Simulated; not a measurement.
An input:

Input:
```yaml
crystal:
  lattice:
    - [3.1747612728, 0.0, 0.0]
    - [-1.5873806364, 2.7494239132, 0.0]
    - [0.0, 0.0, 7.5230929658]
  atoms:
    - { symbol: Ga, position: [0.6666666667, 0.3333333333, 0.25] }
    - { symbol: Ga, position: [0.3333333333, 0.6666666667, 0.75] }
    - { symbol: N, position: [0.0, 0.0, 0.75] }
    - { symbol: N, position: [0.0, 0.0, 0.25] }
kpoints:
  mp_grid: { grid: [10, 10, 4] }
  band_path:
    path:
      - [[0.0, 0.0, 0.0], [0.5, 0.0, 0.0], [0.3333333333, 0.3333333333, 0.0], [0.0, 0.0, 0.0], [0.0, 0.0, 0.5], [0.5, 0.0, 0.5], [0.3333333333, 0.3333333333, 0.5], [0.0, 0.0, 0.5]]  # Γ-M-K-Γ-A-L-H-A
      - [[0.5, 0.0, 0.5], [0.5, 0.0, 0.0]]  # L-M
      - [[0.3333333333, 0.3333333333, 0.5], [0.3333333333, 0.3333333333, 0.0]]  # H-K
      - [VBM, CBM]
    npoints: 12
hamiltonian:
  xc: r2scan
  dispersion: d4
  pseudopotentials: { paw: { folder: ./paw }, kind: paw }
scf:
  n_extra_bands: 8
  convergence: { dr2_threshold: 0.0000000001 }
  occupations: { method: fixed }
checkpoint: { write: static.run }
output:
  forces: true
  stress: true
  eigenvalues: true
  cutoff_correction: 700 eV
  dos:
    e_range: [-15.0, 12.0]
    de: 0.05
    nscf_kmesh: { grid: [15, 15, 6] }
    projected: { site_lists: { cell: [Ga, N] } }
```

### Question
How many symmetry operations and irreducible k-points will the run report?

### Answer
24 operations, 42 of 400 k-points.

### Question
With a cutoff of 500 eV, how many plane waves at Γ?

### Answer
1629.

It took roughly 28 core-seconds on shared server cores.

Space group P6_3/mmc. The first step of the workflow began from a Materials Project structure, measured or hypothetical; the Crystallography Open Database copy checked does not list it. It is not the phase usual at ambient conditions (space group No. 186, 216). The r²SCAN+D4 relaxation kept the symmetry of its start; phonons on a q-mesh show weakly imaginary modes.

Potentials: the earlier of the program's two PAW sets. The files were generated under PBE; for other functionals the program regenerates the frozen cores, and for LDA and PBEsol the local potential too.

The program is a plane-wave DFT code.
